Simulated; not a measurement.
### Question
ZnS (rock salt, space group No. 225) is relaxed with the unnamed program at the HSE06 level (PAW). What lattice parameters of the conventional cell result?

### Answer
a = 5.078 Å.

### Question
Is it a metal or does it have a gap at this level?

### Answer
A gap of 0.72 eV, indirect.

Space group Fm-3m (rock salt). This is a known high-pressure phase of the composition, computed here at zero pressure and temperature. The HSE06 relaxation kept the symmetry of its start; whether a distortion lowers the energy is not shown. The hybrid was solved on a coarse mesh, the path and, where they were found, the r²SCAN edge points; its band edges are the extreme levels among these.

Potentials: the later of the program's two PAW sets.
